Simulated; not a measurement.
TiS$_{2}$:
```yaml
crystal:
  lattice:
    - [3.41531, 0.00000, 0.00000]
    - [-1.70766, 2.95775, 0.00000]
    - [0.00000, 0.00000, 5.79030]
  atoms:
    - { symbol: Ti, position: [0.00000, 0.00000, 0.00000] }
    - { symbol: S, position: [0.33333, 0.66667, 0.24214] }
    - { symbol: S, position: [0.66667, 0.33333, 0.75786] }
```

Relaxed with r²SCAN+D4.

Problem. Give the optical modes at the zone centre with their infrared activity from DFPT, r²SCAN+D4 in a plane-wave PAW code.

Solution. Transverse frequencies, without the LO–TO term; a row sums one degenerate level.

```csv
ω (cm⁻¹),degeneracy,IR ((D/Å)²/amu),activity,symmetry
101,2,109.28,IR,Eu
250,2,0.00,IR-inactive,Eg
342,1,0.00,IR-inactive,A1g
377,1,3.18,IR,A2u
```

Problem. How high does the top mode go among those that the LO–TO term moves?

Solution. 332 cm⁻¹ for q along x, 332 cm⁻¹ for q along y, 397 cm⁻¹ for q along z.

Space group P-3m1 (CdI2 type). The cell was relaxed with r²SCAN+D4 under the symmetry of its start; phonons on a q-mesh show no instability. The run is not spin-polarised.

Potentials: the earlier of the program's two PAW sets.
